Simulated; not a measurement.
## Is this Y3Zr2F stable against decomposition?

The calculation used DFT PBE, scalar-relativistic, plane waves, PAW. Settings: cutoff 420 eV, Γ-centred meshes spaced at most about 0.3 Å⁻¹, and about 0.25 Å⁻¹ or finer for metals (2π included), Gaussian smearing. No spin polarisation.

Formation energies are uncorrected and refer to the elements' standard structures at the same level (F₂ as a molecule).

All energies are static (0 K, no zero-point motion).

The competitors are the elements and 6 reference phases of this chemical system (from databases or known types: YF, YF3, YZr, YZr3F15, YZrF7, ZrF4), relaxed at the same level; other known phases may be missing.

The candidate was reached from: random cell.

```
CELL_PARAMETERS angstrom
-2.90454 2.90454 5.55385
2.90454 -2.90454 5.55385
2.90454 2.90454 -5.55385
ATOMIC_POSITIONS crystal
Y 0.68720 0.68720 0.00000
Y 0.31280 0.31280 0.00000
Y 0.00000 0.00000 0.00000
Zr 0.75000 0.25000 0.50000
Zr 0.25000 0.75000 0.50000
F 0.50000 0.50000 0.00000
```

**Question.** Into what would it decompose?

**Answer.** Its formation energy is 0.052 eV/atom. The lowest competing mixture at this composition is this:

```tsv
phase	space group	source	share of atoms	ΔE_f (eV/atom)
Y	-	element	0.4444	0.000
Zr	-	element	0.3333	-0.0009
YF3	Pnma (No. 62)	COD	0.2222	-4.114
```

The lowest database cell of Zr (-0.0009) lies slightly below the reference, hence the non-zero entry.

The mixture lies at -0.914 eV/atom, and the candidate lies 0.97 eV/atom above it. The candidate matches no cell in the subsets of the Crystallography Open Database and the Materials Project at hand. A phase this far over the hull is unlikely to be made.
